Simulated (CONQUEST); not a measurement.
A self-consistent single point of ZnS (P6_3mc, 8 atoms in the cell; from Materials Project mp-560588, changed as shown).

```
ZnS
1.0
    3.85824     0.00000     0.00000
    0.00000     6.68266     0.00000
    0.00000     0.00000     6.32393
Zn S
4 4
Direct
  0.00000   0.33333   0.00014
  0.50000   0.16667   0.50014
  0.50000   0.83333   0.00014
  0.00000   0.66667   0.50014
  0.00000   0.33333   0.37486
  0.50000   0.16667   0.87486
  0.50000   0.83333   0.37486
  0.00000   0.66667   0.87486
```

Level of theory: PBE, numerical atomic orbitals double-zeta with polarisation (the shipped basis), PseudoDojo norm-conserving potentials made for PBE run with CONQUEST.

CONQUEST settings:

```
setting                                         value
---------------------  ------------------------------
basis                                             DZP
Diag.MPMeshX, Y, Z                              6 4 4
potentials             PseudoDojo norm-conserving PBE
Grid.GridCutoff                                175 Ha
DM.SolutionMethod                              diagon
Diag.kT                                     0.0001 Ha
Diag.GammaCentred                                true
minE.SCTolerance                              1.0e-07
SC.MaxIters                                       100
SC.LinearMixingFactor                             0.3
AtomMove.TypeOfRun                             static
```

Results:

Number of valence electrons: 104
Number of bands: 128
Number of k-points after the program's reduction: 74
Size of the basis: 128
Number of SCF iterations: 8
FFT grid: 48 × 80 × 72
Free energy E − TS: -23958.5048 eV
Top of the valence band (on the code's own zero): -5.30 eV
Gap on the k-point mesh: 2.24 eV
Pressure: 1.54 GPa

Stress (GPa, positive for compression):
```
1.56  0.00  0.00
0.00  1.54  0.00
0.00  0.00  1.52
```

Gaps are taken between levels on the mesh.

For comparison: a first run was changed to give this one (lattice scaled by 1.02), and from it to this one the free energy drops by 27.5 meV/atom, the pressure goes from 6.20 to 1.54 GPa and the gap on the mesh goes from 2.562 to 2.236 eV.

The program uses no crystal symmetry, so grid and mesh can part values that symmetry would make equal. The atom-centred basis is finite, which shifts total energies, pressures and gaps against plane waves. The structure comes from a collection of computed structures, made at another level of theory; the collection holds predicted forms beside known ones. Its lattice was then scaled.

Cost on one core: about 80 core-seconds (a rough figure).
